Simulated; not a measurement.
BC5:
```
CELL_PARAMETERS angstrom
      2.53754     0.00000     0.00000
     -1.26877     2.19758     0.00000
      0.00000     0.00000     6.36332
ATOMIC_POSITIONS crystal
  B  0.00000 0.00000 0.00361
  C  0.33333 0.66667 0.11120
  C  0.33333 0.66667 0.34639
  C  0.66667 0.33333 0.42881
  C  0.66667 0.33333 0.67191
  C  0.00000 0.00000 0.75038
```

Relaxed with PBEsol.

Task: Which orbitals make up the states near the Fermi level at the PBEsol level (PAW)?

Result: Within 0.5 eV of the Fermi level: C 2p 74 %, B 2p 23 %. Projections are on Löwdin-orthogonalised atomic valence shells; empty p or d shells of many metals are not among them.

Task: Tabulate the density of states.

Result: States/eV per cell of 6 atoms, in 0.25 eV bins, energy from the Fermi level.

```tsv
E (eV)	total	C 2p	B 2p	C 2s
-7.85	1.06	0.79	0.06	0.15
-7.60	1.24	0.96	0.08	0.14
-7.35	1.52	1.18	0.11	0.17
-7.10	1.67	1.29	0.12	0.19
-6.85	1.49	1.15	0.11	0.17
-6.60	1.66	1.28	0.13	0.19
-6.35	1.59	1.24	0.12	0.18
-6.10	1.69	1.33	0.13	0.17
-5.85	1.72	1.38	0.13	0.16
-5.60	1.91	1.54	0.15	0.16
-5.35	2.15	1.76	0.17	0.15
-5.10	2.19	1.85	0.14	0.13
-4.85	1.98	1.68	0.13	0.12
-4.60	2.06	1.72	0.17	0.12
-4.35	2.25	1.86	0.22	0.11
-4.10	2.26	1.87	0.22	0.10
-3.85	2.00	1.67	0.18	0.09
-3.60	2.10	1.77	0.20	0.09
-3.35	2.25	1.90	0.23	0.08
-3.10	1.85	1.54	0.20	0.07
-2.85	1.59	1.29	0.20	0.06
-2.60	1.69	1.34	0.25	0.07
-2.35	1.77	1.39	0.28	0.06
-2.10	1.83	1.44	0.29	0.06
-1.85	1.89	1.48	0.31	0.06
-1.60	1.75	1.35	0.32	0.06
-1.35	1.52	1.18	0.28	0.05
-1.10	1.34	1.03	0.25	0.04
-0.85	1.30	1.00	0.25	0.03
-0.60	1.38	1.05	0.28	0.03
-0.35	1.19	0.89	0.26	0.02
-0.10	0.83	0.61	0.20	0.02
0.15	0.70	0.51	0.16	0.01
0.40	0.60	0.44	0.14	0.01
0.65	0.51	0.38	0.12	0.01
0.90	0.43	0.31	0.10	0.01
1.15	0.37	0.27	0.09	0.01
1.40	0.33	0.24	0.08	0.00
1.65	0.30	0.23	0.07	0.00
1.90	0.28	0.21	0.06	0.00
2.15	0.26	0.20	0.06	0.00
2.40	0.13	0.10	0.03	0.00
2.65	0.01	0.00	0.00	0.00
2.90	0.00	0.00	0.00	0.00
3.15	0.00	0.00	0.00	0.00
3.40	0.00	0.00	0.00	0.00
3.65	0.00	0.00	0.00	0.00
3.90	0.00	0.00	0.00	0.00
4.15	0.00	0.00	0.00	0.00
4.40	0.00	0.00	0.00	0.00
4.65	0.00	0.00	0.00	0.00
```

Space group P3m1. The start of the workflow was typed in or built on a structure type; the Crystallography Open Database copy checked does not list it. Its standing as an ambient phase is unchecked. The PBEsol relaxation kept the symmetry of its start; of distortions, only those at the zone centre were tested. Its formation energy is positive at this level, so the cell may be metastable or incomplete.

Potentials: the earlier of the program's two PAW sets. The files were generated under PBE; for other functionals the program regenerates the frozen cores, and for LDA and PBEsol the local potential too.
